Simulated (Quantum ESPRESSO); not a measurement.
**Band energies of CsCdBr3**

```xyz
5
Lattice="5.5301 0.0000 0.0000 0.0000 5.5301 0.0000 0.0000 0.0000 5.5301" Properties=species:S:1:pos:R:3 pbc="T T T"
Br     0.0000     2.7650     2.7650
Br     2.7650     0.0000     2.7650
Br     2.7650     2.7650     0.0000
Cd     2.7650     2.7650     2.7650
Cs     0.0000     0.0000     0.0000
```

norm-conserving PBEsol (Quantum ESPRESSO, 102 Ry, without SOC); path ΓXMΓRX,MR; energies in eV from the valence-band maximum.

```csv
k (1/Å),point,band 21,band 22,band 23,band 24,band 25,band 26,band 27,band 28
0.00,Γ,-0.67,-0.67,-0.37,-0.37,-0.37,0.68,4.90,5.57
0.28,,-0.78,-0.73,-0.73,-0.47,-0.47,2.01,5.62,6.07
0.57,X,-0.88,-0.77,-0.77,-0.59,-0.59,3.59,6.46,6.94
0.76,,-1.00,-0.81,-0.66,-0.52,-0.47,3.78,6.71,6.88
0.95,,-0.97,-0.89,-0.83,-0.23,-0.15,4.43,6.38,7.15
1.14,M,-0.94,-0.92,-0.92,-0.02,-0.01,5.28,6.18,6.18
1.34,,-0.98,-0.89,-0.81,-0.30,-0.08,4.15,6.85,6.88
1.54,,-0.95,-0.80,-0.59,-0.57,-0.22,2.71,6.12,6.41
1.74,,-0.76,-0.71,-0.64,-0.43,-0.33,1.41,5.28,5.84
1.94,Γ,-0.67,-0.67,-0.37,-0.37,-0.37,0.68,4.90,5.57
2.10,,-0.74,-0.73,-0.63,-0.36,-0.36,1.20,5.16,5.75
2.27,,-0.91,-0.91,-0.52,-0.33,-0.33,2.14,5.73,6.18
2.43,,-1.07,-1.07,-0.36,-0.25,-0.25,3.16,6.20,6.58
2.60,,-0.83,-0.83,-0.19,-0.14,-0.14,4.14,6.21,6.21
2.76,,-0.26,-0.26,-0.05,-0.04,-0.04,4.85,5.40,5.40
2.92,R,0.00,0.00,0.00,0.00,0.00,5.04,5.04,5.04
3.08,,-0.34,-0.10,-0.09,-0.06,-0.04,4.95,5.24,5.46
3.24,,-1.07,-0.38,-0.30,-0.22,-0.16,4.56,5.73,6.37
3.41,,-1.22,-0.65,-0.53,-0.40,-0.34,4.07,6.33,6.89
3.57,,-1.05,-0.70,-0.64,-0.57,-0.54,3.72,6.60,6.96
3.73,X,-0.88,-0.77,-0.77,-0.59,-0.59,3.59,6.46,6.94
3.73,M,-0.94,-0.92,-0.92,-0.02,-0.01,5.28,6.18,6.18
3.87,,-1.15,-0.65,-0.65,-0.02,-0.01,5.31,5.99,5.99
4.01,,-1.03,-0.35,-0.35,-0.01,-0.01,5.32,5.58,5.58
4.15,,-0.30,-0.10,-0.10,0.00,0.00,5.16,5.20,5.20
4.30,R,0.00,0.00,0.00,0.00,0.00,5.04,5.04,5.04
```

The PBEsol gap is indirect, 0.68 eV, from R to Γ; the smallest direct gap is 1.04 eV. Another valence extremum on the path lies within 0.02 eV, too close to call.

Spin-orbit splittings are left out. The cell is held in this high symmetry; tilts and polar distortions were not searched.

Geometry of the Materials Project entry, not relaxed at this level.
